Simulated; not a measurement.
TaRh3 (Cu3Au type) was relaxed and computed twice (plane waves, PAW), once with LDA and once with r²SCAN.

```csv
,run 1,run 2
cell,"a = 3.864 Å, b = 3.864 Å, c = 3.864 Å, α = 90.00°, β = 90.00°, γ = 90.00°","a = 3.820 Å, b = 3.820 Å, c = 3.820 Å, α = 90.00°, β = 90.00°, γ = 90.00°"
ΔH_f (eV/atom),-0.65,-0.63
```

**Question.** Which run used which functional?

**Answer.** Run 1 is r²SCAN, run 2 is LDA.

Standing as an ambient phase not checked: TaRh3, Cu3Au type. All cells were relaxed under the symmetry of their starts (and spin orders); stability against distortions was not tested throughout. Rows with no word on spin ran without spin polarisation. Scalar-relativistic: spin–orbit coupling is off unless named, which matters more the heavier the elements.

Potentials: the later of the program's two PAW sets.

The program is a plane-wave DFT code.

Formation energies count from the lowest solids of the elements computed at the same level, not from gases.
